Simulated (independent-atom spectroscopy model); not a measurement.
## Photoelectron survey of DyC₂

Material: DyC₂, density 7.482 g/cm³ (from a DFT-relaxed cell). Peak areas are calculated for a homogeneous solid (computed cross sections, dipole angular factors, TPP-2M paths, tabulated binding energies of the elements, no chemical shifts). The TPP-2M gap parameter is set to 0, which shortens the paths if the solid is an insulator. At this photon energy non-dipole terms are ignored and TPP-2M is extrapolated. Listed are full shells bound by more than 14 eV, with kinetic energy above 150 eV and area above 1 % of the strongest (a doublet is listed only if both partners pass the cuts on binding and kinetic energy, and then whole if its stronger partner passes 1 %); Auger lines and the 2s levels of N, O and F are left out, and shallow levels are bands in real solids.

Conditions: photon energy 5414.7 eV, 45° between source and analyser.

```
binding energy (eV)  assignment  relative intensity
               26.3       Dy 5p                 5.9
               49.9       Dy 5s                 2.4
              153.6       Dy 4d                35.2
              284.2        C 1s                 3.2
              293.2    Dy 4p3/2                27.7
              333.5    Dy 4p1/2                15.6
              414.2       Dy 4s                13.3
             1292.0    Dy 3d5/2                94.2
             1333.0    Dy 3d3/2                67.8
             1676.0    Dy 3p3/2               100.0
             1842.0    Dy 3p1/2                52.8
             2047.0       Dy 3s                37.3
```

Question: How do the shares of the listed intensity compare with the atomic fractions?

Answer: Dy: 99.3 % of the intensity, 33.3 % of the atoms; C: 0.7 % of the intensity, 66.7 % of the atoms. Subshell cross sections and mean free paths differ from peak to peak.
